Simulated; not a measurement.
With LDA in a plane-wave PAW code, ZnS in the trigonal phase (R3m; Pearson symbol hR6) relaxes to a = 3.740 Å, c = 27.603 Å. Zn on 3a has 4 nearest neighbours from 2.29 Å (tetrahedral); Zn on 3a has 4 nearest neighbours from 2.29 Å (tetrahedral); Zn on 3a has 4 nearest neighbours from 2.29 Å (tetrahedral); S on 3a has 4 nearest neighbours from 2.29 Å (tetrahedral). Its formation energy from the elements is -0.84 eV/atom, with no fitted shifts.

It is gapped at this level: 2.17 eV (direct). The valence maximum lies at Γ and the conduction minimum at Γ. The electron mass is 0.16, 0.18, 0.18 mₑ (principal values).

The bulk modulus is 86.1 GPa. Perturbation theory gives ε∞ = 6.11 (xx = yy), 6.20 (zz). Letting the ions move raises it to ε0 = 8.60 (xx = yy), 8.92 (zz). Born charges are Zn +1.87 to +1.89, S -1.88 e. Without the LO–TO term the highest mode at Γ lies at 348 cm⁻¹.

The first step of the workflow began from a Materials Project structure, measured or hypothetical; the Crystallography Open Database files this formula in space group No. 160, but the cells were not matched. It is not the phase usual at ambient conditions (space group No. 186, 216). Symmetry was held in the LDA relaxation; its stability against distortions is not shown here. The references are the lowest solids computed at this level, not always the standard phases.

Potentials: the later of the program's two PAW sets.
